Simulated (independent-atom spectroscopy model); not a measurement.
**X-ray reflectivity of Zr / GaAs**

Simulated: specular X-ray reflectivity by Parratt recursion with Névot-Croce roughness and Henke factors; no beam divergence or background; θ is the grazing angle of incidence, not 2θ. Photon energy 6930.3 eV; layers from the top.

```
layer  density (g/cm³)  thickness (nm)  roughness of its top (nm)
   Zr             5.71            17.3                       0.54
 GaAs             5.32       substrate                       0.99
```

```csv
θ (°),log₁₀ R
0.1,-0.02
0.15,-0.03
0.2,-0.04
0.25,-0.06
0.3,-0.08
0.35,-0.16
0.4,-0.57
0.45,-1.09
0.5,-1.48
0.55,-1.62
0.6,-1.79
0.65,-2.03
0.7,-2.27
0.75,-2.41
0.8,-2.48
0.85,-2.59
0.9,-2.75
0.95,-2.93
1,-3.05
1.05,-3.12
1.1,-3.19
1.15,-3.30
1.2,-3.44
1.25,-3.56
1.3,-3.64
1.35,-3.70
1.4,-3.78
1.45,-3.88
1.5,-4.00
1.55,-4.10
1.6,-4.17
1.65,-4.23
1.7,-4.31
1.75,-4.41
1.8,-4.51
1.85,-4.60
1.9,-4.67
1.95,-4.74
2,-4.82
2.05,-4.91
```

The reflectivity stays below one half from 0.4° on. Away from its ends the grid shows no minima deeper than 0.02 in log₁₀ R, and log₁₀ R is -4.9 at 2.05°.
